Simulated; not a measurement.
BaTiO₃ in space group Amm2 (No. 38; Ba on 2a, Ti on 2b, O on 4e, O on 2a) at seven volumes, plane-wave PAW LDA, shape and atoms relaxed at each from the Amm2 structure. At the two smallest volumes the polar distortion vanished and the crystal became cubic (Pm-3m); at the others it stayed Amm2. One row is withheld.

```json
[
 {"V (Å³/atom)": "11.168", "P (GPa)": "20.62"},
 {"V (Å³/atom)": "11.536", "P (GPa)": "12.02"},
 {"V (Å³/atom)": "11.904", "P (GPa)": "5.05"},
 {"V (Å³/atom)": "12.273", "P (GPa)": "0.00"},
 {"V (Å³/atom)": "12.641", "P (GPa)": "-3.88"},
 {"V (Å³/atom)": "13.009", "P (GPa)": "?"},
 {"V (Å³/atom)": "13.377", "P (GPa)": "-8.76"}
]
```

Task: Fit the shown pressures and predict the withheld one.

Result: P = (3/2)B₀(x^(7/2) − x^(5/2))[1 + (3/4)(B′ − 4)(x − 1)] with x = (V₀/V)^(2/3). Least squares on the six rows gives V₀ = 12.272 Å³/atom, B₀ = 149 GPa, B′ = 8.51. At V = 13.009, x = 0.9619 and P = -6.74 GPa. The run itself gave -6.72 GPa. The fit spans both the cubic and the polar structure, so its B₀ and B′ interpolate the pressures and aren't the elastic constants of a single phase.

Amm2 is the orthorhombic phase of BaTiO₃, which lies between the rhombohedral phase (colder) and the tetragonal one (warmer). Thermal motion is left out here. Symmetry was held in the LDA relaxation. At this level the Amm2 phase at zero pressure is dynamically unstable (imaginary phonons). No spin polarisation was allowed. Spin–orbit coupling is left out wherever it is not named.

Potentials: the later of the program's two PAW sets.
